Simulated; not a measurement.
KF (CsCl type, Pm-3m) at seven volumes, LDA (plane waves, PAW), scaled uniformly. One row is withheld.

| V (Å³/atom) | P (GPa) | gap on the k-mesh (eV) |
|---|---|---|
| 13.336 | 6.29 | 8.08 |
| 13.775 | ? | ? |
| 14.215 | 1.73 | 7.49 |
| 14.655 | 0.00 | 7.22 |
| 15.094 | -1.44 | 6.98 |
| 15.534 | -2.64 | 6.74 |
| 15.974 | -3.64 | 6.52 |

Problem. Fit the shown pressures and predict the withheld one.

Solution. P = (3/2)B₀(x^(7/2) − x^(5/2))[1 + (3/4)(B′ − 4)(x − 1)] with x = (V₀/V)^(2/3). Least squares on the six rows gives V₀ = 14.655 Å³/atom, B₀ = 52.5 GPa, B′ = 5.06. At V = 13.775, x = 1.0421 and P = 3.80 GPa. The run itself gave 3.80 GPa.

Problem. Do the same for the gap.

Solution. A parabola in y = ln(V/V₀) gives E_g = 7.22 + (-8.6)y + (5)y² eV; at y = -0.0619 that is 7.78 eV. The run gave 7.77 eV.

The first step of the workflow began from a Materials Project structure, measured or hypothetical; the Crystallography Open Database copy checked does not list it. It is not the phase usual at ambient conditions (space group No. 225). Symmetry was held in the LDA relaxation; phonons on a q-mesh show no instability.

Potentials: the later of the program's two PAW sets.
